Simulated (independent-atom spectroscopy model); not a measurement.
**X-ray reflectivity of Al₂O₃ / Nb / AlAs / PbS / SiO₂**

Calculated: specular X-ray reflectivity by Parratt recursion with Névot-Croce roughness and Henke factors; no beam divergence or background; θ is the grazing angle of incidence, not 2θ. Photon energy 6930.3 eV; layers from the top.

```
layer  density (g/cm³)  thickness (nm)  roughness of its top (nm)
Al₂O₃             3.75            9.35                       0.66
   Nb             7.72              56                       0.86
 AlAs             3.38            43.6                       0.47
  PbS             6.88            22.3                       0.14
 SiO₂              2.2       substrate                       0.22
```

```tsv
θ (°)	log₁₀ R
0.06	0.00
0.07	0.00
0.08	0.00
0.09	0.00
0.1	0.00
0.11	-0.01
0.12	-0.01
0.13	-0.01
0.14	-0.01
0.15	-0.01
0.16	-0.01
0.17	-0.01
0.18	-0.01
0.19	-0.01
0.2	-0.01
0.21	-0.01
0.22	-0.01
0.23	-0.01
0.24	-0.02
0.25	-0.02
0.26	-0.02
0.27	-0.02
0.28	-0.02
0.29	-0.03
0.3	-0.03
0.31	-0.03
0.32	-0.04
0.33	-0.04
0.34	-0.05
0.35	-0.06
0.36	-0.07
0.37	-0.09
0.38	-0.11
0.39	-0.14
0.4	-0.19
0.41	-0.26
0.42	-0.36
0.43	-0.52
0.44	-0.76
0.45	-1.03
0.46	-1.23
0.47	-1.42
0.48	-1.56
0.49	-1.49
0.5	-1.32
0.51	-1.45
0.52	-1.75
0.53	-1.47
0.54	-1.39
0.55	-1.44
0.56	-1.42
0.57	-1.58
0.58	-1.77
0.59	-1.55
0.6	-1.42
0.61	-1.44
0.62	-1.61
0.63	-1.95
0.64	-1.85
0.65	-1.64
```

The reflectivity stays below one half from 0.42° on. Away from its ends the grid shows 5 minima deeper than 0.02 in log₁₀ R, and log₁₀ R is -1.6 at 0.65°. Above the critical angle this step would barely resolve the fastest fringes.
